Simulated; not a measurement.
## Is this Ni2Pt3 stable against decomposition?

The calculation used DFT PBE, scalar-relativistic, plane waves, PAW. All cells share a 420 eV cutoff and Γ-centred k meshes spaced at most about 0.3 Å⁻¹ (about 0.25 or finer for metals, 2π included). Spin is collinear.

Formation energies are uncorrected and refer to the elements' standard structures at the same level.

These are static total energies at zero pressure. These runs have no spin–orbit coupling, which can matter for Pt. Another magnetic order may lie lower.

The competitors are the elements and 3 reference phases of this chemical system (from databases or known types: Ni3Pt, NiPt, NiPt3), relaxed at the same level; other known phases may be missing.

The candidate was reached from: Ni and Pt ordered on fcc sites.

```cif
data_structure
_symmetry_space_group_name_H-M 'P 1'
_symmetry_Int_Tables_number 1
_cell_length_a 11.0376
_cell_length_b 11.0376
_cell_length_c 11.0376
_cell_angle_alpha 14.178
_cell_angle_beta 14.178
_cell_angle_gamma 14.178
_cell_volume 70.22
loop_
_atom_site_label
_atom_site_type_symbol
_atom_site_fract_x
_atom_site_fract_y
_atom_site_fract_z
_atom_site_occupancy
Ni1 Ni 0.19530 0.19530 0.19530 1
Ni2 Ni 0.80470 0.80470 0.80470 1
Pt1 Pt 0.00000 0.00000 0.00000 1
Pt2 Pt 0.40703 0.40703 0.40703 1
Pt3 Pt 0.59297 0.59297 0.59297 1
```

Question: Is it stable, and against what?

Answer: Not stable. Its formation energy is 0.009 eV/atom. The lowest competing mixture at this composition is this:

```json
{"phase": "NiPt", "space group": "P4/mmm (No. 123)", "source": "Materials Project", "share of atoms": "0.6000", "ΔE_f (eV/atom)": "-0.093"}
{"phase": "NiPt3", "space group": "Pm-3m (No. 221)", "source": "Materials Project", "share of atoms": "0.4000", "ΔE_f (eV/atom)": "-0.063"}
```

The mixture lies at -0.081 eV/atom, and the candidate lies 90 meV/atom above it. The candidate matches no cell in the subsets of the Crystallography Open Database and the Materials Project at hand. It is metastable at best. Whether it is a true minimum wasn't tested by phonons. It carries parallel moments up to 0.8 μB.
